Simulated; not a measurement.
Ta4Al and its competing phases

Theory: DFT PBE, scalar-relativistic, plane waves, PAW. All cells share a 420 eV cutoff and Γ-centred k meshes spaced about 0.3 Å⁻¹ or finer (0.25 for metals, 2π included). No spin polarisation.

The zero of energy is the elements' standard structures at the same level; no fitted shifts are applied.

All energies are static (0 K, no zero-point motion). Spin–orbit coupling, which can matter for Ta, is left out.

The competitors are the elements and 2 reference phases of this chemical system (from databases or known types: Ta2Al, TaAl3), relaxed at the same level; other known phases may be missing.


Space group I4/mmm (No. 139). a = 3.403 Å, b = 3.403 Å, c = 15.291 Å, α = 90.00°, β = 90.00°, γ = 90.00°
```json
{"atom": "Ta", "site": "4e", "symmetry": "4mm", "x": "0.0000", "y": "0.0000", "z": "0.1968"}
{"atom": "Ta", "site": "4e", "symmetry": "4mm", "x": "0.5000", "y": "0.5000", "z": "0.0956"}
{"atom": "Al", "site": "2a", "symmetry": "4/mmm", "x": "0.0000", "y": "0.0000", "z": "0.0000"}
```

The lowest competing mixture at this composition:

```
phase         space group             source  share of atoms  ΔE_f (eV/atom)
   Ta                   -            element          0.4000         -0.0011
Ta2Al  P4_2/mnm (No. 136)  Materials Project          0.6000          -0.249
```

The lowest database cell of Ta (-0.0011) lies slightly below the reference, hence the non-zero entry.

Task: What are the hull's energy here, the candidate's formation energy and its margin?

Result: The hull lies at -0.150 eV/atom, the weighted sum of the last column. The candidate has -0.107 eV/atom, which is 43 meV/atom above it. The candidate matches no cell in the subsets of the Crystallography Open Database and the Materials Project at hand. That margin is within the range where metastable phases are often made. Phonons aren't part of this comparison.
